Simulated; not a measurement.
A Zn vacancy in zincblende ZnSe, 63 atoms, charge −2

The calculation used DFT, PBEsol, PAW, plane waves.

The input as it was run:

```yaml
crystal:
  lattice:
    - [11.266746, 0.000000, 0.000000]
    - [0.000000, 11.266746, 0.000000]
    - [0.000000, 0.000000, 11.266746]
  atoms:
    - { symbol: Zn, position: [0.001224, 0.000057, 0.001217] }
    - { symbol: Zn, position: [0.999308, 0.997572, 0.500023] }
    - { symbol: Zn, position: [0.999384, 0.502134, 0.999535] }
    - { symbol: Zn, position: [0.001656, 0.502789, 0.497740] }
    - { symbol: Zn, position: [0.499880, 0.001377, 0.999039] }
    - { symbol: Zn, position: [0.502202, 0.000474, 0.502183] }
    - { symbol: Zn, position: [0.499715, 0.501131, 0.999925] }
    - { symbol: Zn, position: [0.251461, 0.250000, 0.999256] }
    - { symbol: Zn, position: [0.251309, 0.249309, 0.503406] }
    - { symbol: Zn, position: [0.250188, 0.751154, 0.001808] }
    - { symbol: Zn, position: [0.249084, 0.751139, 0.498486] }
    - { symbol: Zn, position: [0.751841, 0.252565, 0.998815] }
    - { symbol: Zn, position: [0.749434, 0.249495, 0.498013] }
    - { symbol: Zn, position: [0.751200, 0.754150, 0.000725] }
    - { symbol: Zn, position: [0.745592, 0.750234, 0.500286] }
    - { symbol: Zn, position: [0.249947, 0.002498, 0.251304] }
    - { symbol: Zn, position: [0.247963, 0.001286, 0.750114] }
    - { symbol: Zn, position: [0.246600, 0.501037, 0.248987] }
    - { symbol: Zn, position: [0.251810, 0.497687, 0.748563] }
    - { symbol: Zn, position: [0.750021, 0.001613, 0.251534] }
    - { symbol: Zn, position: [0.750504, 0.000461, 0.751695] }
    - { symbol: Zn, position: [0.750481, 0.498287, 0.248897] }
    - { symbol: Zn, position: [0.749501, 0.500775, 0.752796] }
    - { symbol: Zn, position: [0.000141, 0.252947, 0.248849] }
    - { symbol: Zn, position: [0.999543, 0.250532, 0.751333] }
    - { symbol: Zn, position: [0.999671, 0.750863, 0.249792] }
    - { symbol: Zn, position: [0.999492, 0.750607, 0.748175] }
    - { symbol: Zn, position: [0.500558, 0.251905, 0.251229] }
    - { symbol: Zn, position: [0.498757, 0.249534, 0.748641] }
    - { symbol: Zn, position: [0.498000, 0.750586, 0.251107] }
    - { symbol: Zn, position: [0.498799, 0.748185, 0.750493] }
    - { symbol: Se, position: [0.123485, 0.125983, 0.126788] }
    - { symbol: Se, position: [0.123919, 0.123194, 0.626138] }
    - { symbol: Se, position: [0.124687, 0.628464, 0.123897] }
    - { symbol: Se, position: [0.121478, 0.625509, 0.621169] }
    - { symbol: Se, position: [0.624590, 0.125714, 0.126462] }
    - { symbol: Se, position: [0.624303, 0.125638, 0.625447] }
    - { symbol: Se, position: [0.624466, 0.624829, 0.126752] }
    - { symbol: Se, position: [0.625131, 0.623863, 0.623651], spin: 0.5 }
    - { symbol: Se, position: [0.376024, 0.377223, 0.124038] }
    - { symbol: Se, position: [0.377578, 0.376230, 0.623752], spin: 0.5 }
    - { symbol: Se, position: [0.372476, 0.872239, 0.127130] }
    - { symbol: Se, position: [0.377687, 0.875227, 0.627667] }
    - { symbol: Se, position: [0.874447, 0.375477, 0.128618] }
    - { symbol: Se, position: [0.873451, 0.372421, 0.623944] }
    - { symbol: Se, position: [0.873740, 0.876020, 0.125286] }
    - { symbol: Se, position: [0.873820, 0.875934, 0.625507] }
    - { symbol: Se, position: [0.376026, 0.123552, 0.374059] }
    - { symbol: Se, position: [0.374461, 0.126819, 0.871071] }
    - { symbol: Se, position: [0.373435, 0.620129, 0.374772], spin: 0.5 }
    - { symbol: Se, position: [0.373829, 0.624597, 0.875725] }
    - { symbol: Se, position: [0.876177, 0.124492, 0.375634] }
    - { symbol: Se, position: [0.874489, 0.126690, 0.875988] }
    - { symbol: Se, position: [0.873393, 0.624446, 0.375488] }
    - { symbol: Se, position: [0.877752, 0.624278, 0.873734] }
    - { symbol: Se, position: [0.125376, 0.377197, 0.375745] }
    - { symbol: Se, position: [0.124374, 0.375158, 0.877605] }
    - { symbol: Se, position: [0.124546, 0.876154, 0.376078] }
    - { symbol: Se, position: [0.124862, 0.876345, 0.874332] }
    - { symbol: Se, position: [0.626357, 0.373926, 0.371024], spin: 0.5 }
    - { symbol: Se, position: [0.625319, 0.375042, 0.873391] }
    - { symbol: Se, position: [0.625500, 0.870618, 0.372581] }
    - { symbol: Se, position: [0.623546, 0.873918, 0.873890] }
  symmetry: { detect: false }
kpoints:
  mp_grid: { grid: [1, 1, 1], shift: [0.25, 0.25, 0.25] }
hamiltonian:
  xc: pbesol
total_charge: -2
magnetization:
  spin_polarized: true
scf:
  occupations: { method: fermi_dirac, width: 0.01 }
relax:
  f_tol: 0.03
  max_steps: 80
  escape_saddle: false
  adjacent_minimum: "off"
output:
  forces: true
  eigenvalues: true
  populations: true
  charged_corrections: { epsilon: 8.6 }
```

Command:

```sh
dft run in.yaml --threads 11 --pin off --max-ram 161500MiB --runs-dir r --events-out ev --progress --plain --backend cuda --devices 0, --max-vram 75GiB
```

Output (machine lines and repeated set-up lines are left out; […] marks rows cut from tables):

```
Pseudopotentials: kind: paw
Functional definition: PBEsol
  exchange = pbesol_x
  correlation = pbesol_c
Crystal: 63 atoms, lattice volume = 1430.196 Å³
Basis set: ecut = 420 eV, 28017 PW (Γ), exchange–correlation on 160×160×160 points (8 copies of the dense FFT grid, shifted against one another)
Bands: 533, of which v1, the nominal top of the filled ones, is band 443 counted from 1 (442 counted from 0)
Symmetry: 1 space group operations
k-points: 1
Non-local potential: Zn, projectors of the file, l = 0: 2, l = 1: 2, l = 2: 3, l = 3: 1
Non-local potential: Se, projectors of the file, l = 0: 2, l = 1: 2, l = 2: 3, l = 3: 1
[…]
Initial density: superposition of atomic densities (chi_scale 0.1, normalization cell, long waves kept (reshape's long-wave potential 0.22 eV rms))
Starting moments: Σ|m| = 2 μB on 4 of 63 sites
Initial wavefunctions: pseudopotential atomic-orbital guess
Functional: x = pbesol(κ = 0.804, μ = 0.12345679012345678), c = pbesol(β = 0.046)
iter 1 solved again at ethr=2.88e-3 eV; its pass at ethr=3.10e-3 eV (dr2=2.55e1 eV) is discarded
SCF iter   1: F=—  HF=-275318.162939 eV  |F-HF|=—  |Δ(HF+E_count)|=         —  Δρ=2.83e-2 (↑2.83e-2 ↓2.55e-2)  dr2=2.56e1  dr2_m=1.40e0  M=0.000 μB ∫|m|=0.222 μB  β_m=0.30  ethr=2.88e-3  ⟨swp⟩=3.0  Hψ=5406  notcnv=0
[…]
spin=Collinear: Resta preconditioning applied to the charge; magnetization (m = ρ↑ − ρ↓) channel mixes plain (no charge-response kernel on spin).
[…]
Mixer restart at iter 7: flushing history
spin-set hold released at iteration 7 (site moments contracting): the magnetisation degrees of freedom join the quasi-Newton model from the next iteration; the mixer history was flushed
[…]
WARN: the starting moments were not kept: the SCF closed with an absolute magnetisation of 5.4e-4 μB, where they sum to 2 μB in size (4 sites). That is at most 0.1 of that sum. Measured as dr2_m measures the in/out step, that magnetisation stands 4.8e-9 eV from none, at or under the dr2_threshold of 2.3e-5 eV: it is no larger than a step whose dr2_m would equal this threshold. The system may hold
SCF 1 converged in 12 iterations: F = -275308.386769 eV  dr2 = 1.56e-6
[…]
relax step   1: F+E_penalty+E_count = -275308.38676916 eV  Δ(F+E_penalty+E_count) = +0.000e0 eV  max|allowed force component| = 6.298e-1 eV/Å  Δτ_max = 0.0000 Å  (12 SCF iters, dr2 threshold 2.25e-5 eV, accepted)
Initial density: handed on by an earlier stage of this run
Starting moments: Σ|m| = 2 μB on 4 of 63 sites; this step starts from the density that it was given
Initial wavefunctions: those handed on with the density
[…]
spin=Collinear: Resta preconditioning applied to the charge; magnetization (m = ρ↑ − ρ↓) channel mixes plain (no charge-response kernel on spin).
[…]
the starting moments were not kept: the SCF closed with an absolute magnetisation of 1.3e-4 μB, where they sum to 2 μB in size (4 sites). That is at most 0.1 of that sum. Measured as dr2_m measures the in/out step, that magnetisation stands 5.9e-10 eV from none, at or under the dr2_threshold of 2.5e-5 eV: it is no larger than a step whose dr2_m would equal this threshold.
relax step   2: F+E_penalty+E_count = -275308.95016621 eV  Δ(F+E_penalty+E_count) = -5.634e-1 eV  max|allowed force component| = 2.846e-1 eV/Å  Δτ_max = 0.1949 Å  (8 SCF iters, dr2 threshold 2.48e-5 eV, accepted)
[…]
spin=Collinear: Resta preconditioning applied to the charge; magnetization (m = ρ↑ − ρ↓) channel mixes plain (no charge-response kernel on spin).
[…]
the starting moments were not kept: the SCF closed with an absolute magnetisation of 7.4e-5 μB, where they sum to 2 μB in size (4 sites). That is at most 0.1 of that sum. Measured as dr2_m measures the in/out step, that magnetisation stands 8.4e-11 eV from none, at or under the dr2_threshold of 5.1e-6 eV: it is no larger than a step whose dr2_m would equal this threshold.
SCF 3 converged in 6 iterations: F = -275309.002541 eV  dr2 = 4.41e-6
[…]
relax step   3: F+E_penalty+E_count = -275309.00254141 eV  Δ(F+E_penalty+E_count) = -5.238e-2 eV  max|allowed force component| = 1.173e-1 eV/Å  Δτ_max = 0.0649 Å  (6 SCF iters, dr2 threshold 5.06e-6 eV, accepted)
[…]
preconditioner: auto → Resta (q_TF=auto, 2.519 Å⁻¹)  ε∞=5.5  [insulator: Δε(μ)=2.257 eV  Ē_g=10.965 eV  σ=0.010 eV  W_gap=1.00  n_scr=388 (ndim 8)  ℏωp=23.4 eV  f_vac=0.097  D(μ)=0.00/eV (n_scr^D=0)  ε∞_Penn≈5.5]
spin=Collinear: Resta preconditioning applied to the charge; magnetization (m = ρ↑ − ρ↓) channel mixes plain (no charge-response kernel on spin).
[…]
the starting moments were not kept: the SCF closed with an absolute magnetisation of 3.4e-5 μB, where they sum to 2 μB in size (4 sites). That is at most 0.1 of that sum. Measured as dr2_m measures the in/out step, that magnetisation stands 8.3e-11 eV from none, at or under the dr2_threshold of 2.3e-6 eV: it is no larger than a step whose dr2_m would equal this threshold.
SCF 4 converged in 7 iterations: F = -275309.013843 eV  dr2 = 9.31e-7
relax step   4: F+E_penalty+E_count = -275309.01384285 eV  Δ(F+E_penalty+E_count) = -1.130e-2 eV  max|allowed force component| = 2.542e-2 eV/Å  Δτ_max = 0.0572 Å  (7 SCF iters, dr2 threshold 2.34e-6 eV, accepted)
[…]
preconditioner: auto → Resta (q_TF=auto, 2.519 Å⁻¹)  ε∞=5.5  [insulator: Δε(μ)=2.279 eV  Ē_g=10.955 eV  σ=0.010 eV  W_gap=1.00  n_scr=388 (ndim 8)  ℏωp=23.4 eV  f_vac=0.097  D(μ)=0.00/eV (n_scr^D=0)  ε∞_Penn≈5.5]
spin=Collinear: Resta preconditioning applied to the charge; magnetization (m = ρ↑ − ρ↓) channel mixes plain (no charge-response kernel on spin).
[…]
SCF iter   3: F=—  HF=-275309.013843 eV  |F-HF|=—  |Δ(HF+E_count)|=   1.01e-7  Δρ=1.30e-6 (↑1.30e-6 ↓1.30e-6)  dr2=1.64e-7  dr2_m=6.35e-11  M=0.000 μB ∫|m|=0.000 μB  β_m=0.63  ethr=7.34e-11  ⟨swp⟩=2.0  Hψ=1412  notcnv=0
SCF iter   4: F=-275309.013843 eV  HF=-275309.013843 eV  |F-HF|=1.32e-8  |Δ(HF+E_count)|=   4.19e-9  Δρ=5.13e-7 (↑4.72e-7 ↓5.13e-7)  dr2=1.22e-8  dr2_m=2.25e-10  M=0.000 μB ∫|m|=0.000 μB  ethr=1.13e-11  ⟨swp⟩=4.0  Hψ=3050  notcnv=0
the starting moments were not kept: the SCF closed with an absolute magnetisation of 5.0e-6 μB, where they sum to 2 μB in size (4 sites). That is at most 0.1 of that sum. Measured as dr2_m measures the in/out step, that magnetisation stands 1.8e-12 eV from none, at or under the dr2_threshold of 1.0e-7 eV: it is no larger than a step whose dr2_m would equal this threshold.
SCF 5 converged in 4 iterations: F = -275309.013843 eV  dr2 = 1.22e-8
relax step   5: F+E_penalty+E_count = -275309.01384303 eV  Δ(F+E_penalty+E_count) = -1.819e-7 eV  max|allowed force component| = 2.554e-2 eV/Å  Δτ_max = 0.0000 Å  (4 SCF iters, accepted)
SCF converged after 4 iterations
Magnetization: 0.0000 μB (443.0000 up, 443.0000 down)
Absolute magnetization: 0.0000 μB (∫|ρ↑−ρ↓|, with the PAW one-centre terms)
Spin contamination: 0.0000 ħ² per cell (⟨S²⟩ above its minimum at these occupations)
Per-site moments (μB) at R_I (Å): [(1.8358944648822088e-10, 1.0061260660365476), (7.530974603635298e-10, 1.0051424946339522), (1.3210391195503968e-9, 1.0052640357407039), (7.102784531346092e-11, 1.0071584816256778), (2.388394916882307e-9, 1.0050607625350523), (3.899498368338593e-10, 1.0070382397789468), (-3.468693152996553e-10, 1.0069371513250525), (2.1149070479667842e-9, 1.0024372757125013), (1.1
Free energy (F): -275309.013843 eV
Harris-Foulkes:  -275309.013843 eV  (|F-HF|=1.32e-8)
Internal energy: -275309.013843 eV  (E = F + TS)
E sigma→0 (E₀):  -275309.013843 eV
Fermi energy:    7.873640 eV
--- Per-component energies (eV) ---
  E_band       = -12302.307341
  E_kinetic    = 7896.965879
  E_local      = -138563.046310  (includes V_loc(G=0)·N_el)
  E_nonlocal   = 109.760503
  E_hartree    = 64175.614902
  E_xc         = -7532.851371
  E_vxc        = -4793.398937  (∫ρ·V_xc dr)
  E_paw        = -115287.172720  (= ΣΔE_a)
  E_vpaw       = -5303.784912  (= ΣTr[D̂ρ^β])
  E_aug_tail   = -0.029379  (compensation charges beyond the density's cutoff)
  E_ewald      = -86165.243764
  E_core_change = 56.988416  (= ΣΔE_core)
  E_smearing   = -0.000000  (= −TS)
  E_closure    = -0.000000  (closes the sum)
  E_deformation_potential = -25.073697  (in the stress; not in F)
  Σ components = -275309.013843   (vs F -275309.013843, Δ=0.00e0)
--- Forces (eV/Å), atoms counted from 1 ---
  atom   1  Zn    -0.00139990    -0.00210933     0.00327260
  atom   2  Zn     0.00288809    -0.00105456    -0.00551184
  atom   3  Zn    -0.00075866    -0.00567033     0.00692783
  atom   4  Zn    -0.00160180    -0.00084148     0.00086199
  atom   5  Zn     0.00704681    -0.00560866    -0.00287181
  atom   6  Zn     0.00329432    -0.00303524    -0.00455113
  atom   7  Zn    -0.00072091    -0.00397006    -0.00143788
  atom   8  Zn     0.00319088     0.00334163    -0.00147743
  atom   9  Zn     0.00663624     0.00463474    -0.01825257
  atom  10  Zn     0.00752180    -0.00992053     0.00155801
  atom  11  Zn     0.00653820    -0.00837037     0.01095283
  atom  12  Zn    -0.00537543     0.00274324    -0.00039191
  atom  13  Zn    -0.00595025     0.00512725     0.00741630
[…]
  atom  52  Se     0.00403823    -0.00224505    -0.01471456
  atom  53  Se     0.00437093    -0.00628061    -0.00030704
  atom  54  Se    -0.00726653     0.00555714     0.00263483
  atom  55  Se    -0.00005860     0.00885735    -0.01192566
  atom  56  Se     0.01509133     0.00279840     0.00186684
  atom  57  Se     0.00150921    -0.02041939    -0.00109219
  atom  58  Se    -0.00419083     0.00905988    -0.01607484
  atom  59  Se    -0.00387550     0.00124811    -0.00150631
  atom  60  Se     0.00338965    -0.00966619    -0.00751671
  atom  61  Se     0.00080595     0.00754320    -0.01109212
  atom  62  Se    -0.00466330    -0.00416612     0.01142391
  atom  63  Se    -0.00135844     0.00308714     0.00360272
  max |Σ_I F_I| component: 1.52e-5 eV/Å
--- Charged-cell corrections in eV (Makov–Payne, q = -2.000 e, ε = 8.600) ---
  F (periodic)     = -275309.013843  (uncorrected; the corrections below are reported, never added to it)
  E_corr1          = +0.843315  (monopole, q²α_M/2εL)
  F Makov-Payne    = -275308.170528  (F + E_corr1; no measured alignment; for a localised charge, not one spread in a band: unchecked)
--- Band table (eV) ---
  k-point 0 ↑: bands = ["-40.3527", "-40.3503", "-40.3480", "-40.3469", "-40.3456", "-40.3456", "-40.3454", "-40.3434", "-40.3431", "-40.3421", "-40.3406", "-40.3394", "-40.3354", "-40.3347", "-40.3330", "-40.3330", "-40.3329", "-40.3322", "-40.3317", "-40.3309", "-40.2999", "-40.2986", "-40.2977", "-40.2968", "-40.2966", "-40.2963", "-40.2957", "-40.2944", "-40.2944", "-40.2937", "-40.2926", "-40 …
  k-point 0 ↓: bands = ["-40.3527", "-40.3503", "-40.3480", "-40.3469", "-40.3456", "-40.3456", "-40.3454", "-40.3434", "-40.3431", "-40.3421", "-40.3406", "-40.3394", "-40.3354", "-40.3347", "-40.3330", "-40.3330", "-40.3329", "-40.3322", "-40.3317", "-40.3309", "-40.2999", "-40.2986", "-40.2977", "-40.2968", "-40.2966", "-40.2963", "-40.2957", "-40.2944", "-40.2944", "-40.2937", "-40.2926", "-40 …
--- Relaxed structure (5 steps of the walk, 5 accepted, 0 SCFs on fresh bases) ---
  F+E_penalty+E_count = -275309.01384303 eV   max|allowed force component| = 2.554e-2 eV/Å
  atoms:
    - { symbol: Zn, position: [-0.00013330804419186263, 0.000584754038945745, 0.00020102669558788393] }
    - { symbol: Zn, position: [0.9997156005790868, 1.0001966371104531, 0.5006804120474817] }
    - { symbol: Zn, position: [0.9995614907967865, 0.5009273943691427, 0.9999863219967787] }
    - { symbol: Zn, position: [6.21008828306721e-5, 0.5005433825580826, 0.5002979428523667] }
    - { symbol: Zn, position: [0.49997535944713534, 0.00016797679724364848, 0.9997912899619457] }
    - { symbol: Zn, position: [0.500135362548296, 0.00047381793811625814, 0.5001621789369095] }
    - { symbol: Zn, position: [0.4999621835996491, 0.500511398326781, 1.0002078311788056] }
    - { symbol: Zn, position: [0.2513034966561355, 0.2518742795065897, 1.0010040327172602] }
    - { symbol: Zn, position: [0.25602250868991255, 0.25628439225121336, 0.5077114888532002] }
    - { symbol: Zn, position: [0.25073369581691224, 0.749445490880813, -0.00017285711481661596] }
    - { symbol: Zn, position: [0.255157650856254, 0.7455384064298288, 0.49355342700303756] }
    - { symbol: Zn, position: [0.7488769465519586, 0.2515559088460439, 0.9997467124587058] }
    - { symbol: Zn, position: [0.7452679415785014, 0.255701480217896, 0.493541953161183] }
    - { symbol: Zn, position: [0.7485089308715334, 0.74933495559304, 0.00011404209767593459] }
    - { symbol: Zn, position: [0.7430124237541436, 0.7436327223173531, 0.5070391576642166] }
    - { symbol: Zn, position: [0.2514137075515566, 0.001336713905907016, 0.2516555603242841] }
    - { symbol: Zn, position: [0.25083729137309724, -4.287656231479336e-5, 0.749278352555965] }
    - { symbol: Zn, position: [0.25598762137505454, 0.5079204150802514, 0.25606633721974914] }
    - { symbol: Zn, position: [0.2551250934956603, 0.49362303722133954, 0.7452469709136618] }
    - { symbol: Zn, position: [0.7490253179503649, 0.00025381940307133636, 0.25125127337198244] }
    - { symbol: Zn, position: [0.7485849923497472, 0.0004495280059056577, 0.748886694653467] }
    - { symbol: Zn, position: [0.7452762283953207, 0.4940149844196143, 0.255258375680135] }
    - { symbol: Zn, position: [0.7430077956729833, 0.5073907950170102, 0.7433083070502139] }
    - { symbol: Zn, position: [0.0009454983766292623, 0.2520473176986764, 0.2516802480945807] }
    - { symbol: Zn, position: [0.9995872129016231, 0.25148597689676006, 0.74911891132127] }
    - { symbol: Zn, position: [0.9995088255805828, 0.7495463460271018, 0.2512594719693427] }
    - { symbol: Zn, position: [0.9996761338092701, 0.7491305861248083, 0.7488961427627164] }
    - { symbol: Zn, position: [0.5075473935407943, 0.2562957834593778, 0.2558758383001641] }
    - { symbol: Zn, position: [0.4932345803021046, 0.2556885573204098, 0.7451368227731209] }
    - { symbol: Zn, position: [0.49324714236927314, 0.7455901604310009, 0.25535584412162626] }
    - { symbol: Zn, position: [0.5062598691706729, 0.7437103419551825, 0.743482623145207] }
    - { symbol: Se, position: [0.12494671445349902, 0.12540842855190162, 0.1252620281089195] }
    - { symbol: Se, position: [0.12512252169336904, 0.12552237977597636, 0.6245399767628395] }
    - { symbol: Se, position: [0.12490691780604282, 0.6247677599767623, 0.1254376264000415] }
    - { symbol: Se, position: [0.1261739595325201, 0.6251406779340234, 0.6249324479884049] }
    - { symbol: Se, position: [0.6243675860976878, 0.12520594840394916, 0.12492762547299845] }
    - { symbol: Se, position: [0.6246383409202988, 0.1268021552079787, 0.6246266059615613] }
    - { symbol: Se, position: [0.6245506051570511, 0.6249644636141781, 0.12642577020048704] }
    - { symbol: Se, position: [0.6127317406463545, 0.6137214504997635, 0.6133933362838303] }
    - { symbol: Se, position: [0.37524682513908275, 0.37560182621099575, 0.126911686446294] }
    - { symbol: Se, position: [0.3840733872032278, 0.38458578058193077, 0.6172761905173619] }
    - { symbol: Se, position: [0.37493158686063893, 0.8750566948010434, 0.12508035488779082] }
    - { symbol: Se, position: [0.3748262007839349, 0.87392918163118, 0.6246527087777745] }
    - { symbol: Se, position: [0.8746919820718987, 0.3753584489328685, 0.1251413851452663] }
    - { symbol: Se, position: [0.8733167885054476, 0.37540203462872196, 0.6248259312179485] }
    - { symbol: Se, position: [0.874356433483092, 0.8748425814408779, 0.12484847302155763] }
    - { symbol: Se, position: [0.8735142332027528, 0.8741441163586284, 0.6240153452047089] }
    - { symbol: Se, position: [0.37544120356561156, 0.12717338662142683, 0.37533412852874654] }
    - { symbol: Se, position: [0.37493138717733787, 0.1254669937085954, 0.8747471971754397] }
    - { symbol: Se, position: [0.3840064696081112, 0.6177244664584807, 0.3842064892087357] }
    - { symbol: Se, position: [0.3746121820086836, 0.6249536129120495, 0.8736320331468331] }
    - { symbol: Se, position: [0.8749171171535869, 0.12537362899109272, 0.3752639384280267] }
    - { symbol: Se, position: [0.8743107647742028, 0.12516428478285938, 0.8745613080089071] }
    - { symbol: Se, position: [0.8733494138142464, 0.6250236720116751, 0.3751520359508914] }
    - { symbol: Se, position: [0.8734102186073688, 0.6242849743484915, 0.8739770244084611] }
    - { symbol: Se, position: [0.12683907102850336, 0.375791950442161, 0.37559721288467524] }
    - { symbol: Se, position: [0.12471824200823704, 0.3755978767599823, 0.8750706981824681] }
    - { symbol: Se, position: [0.12488311273767862, 0.8752202004701146, 0.37531262315134917] }
    - { symbol: Se, position: [0.1244107940944156, 0.8748568347691681, 0.8746537264306434] }
    - { symbol: Se, position: [0.6176071047593618, 0.3842776894999173, 0.38384687169766096] }
    - { symbol: Se, position: [0.6244297859279812, 0.3752726988531352, 0.8735180494419631] }
    - { symbol: Se, position: [0.6246318873238176, 0.8737828947943905, 0.3748524088100954] }
    - { symbol: Se, position: [0.6236683330542764, 0.8740754224400321, 0.873683027379491] }
--- Löwdin populations: 63 sites ---
  site symbol       q [e]    m [muB]
     0     Zn     10.7726    -0.0000
     1     Zn     10.7725    -0.0000
[…]
    61     Se     17.0561     0.0000
    62     Se     17.0476     0.0000
  spilling = 0.007425 (of n_electrons = 886.000000)
```

Total energies depend on the potentials used, so only differences within one code and one set of settings carry meaning.

One k point and one spin start were run, so the state needn't be the lowest, and an added charge can sit in a band of the host.

Time: 21 s of wall time on one NVIDIA H100 with 11 processor threads, on a host shared with other runs; peak host memory 1.6 GiB.
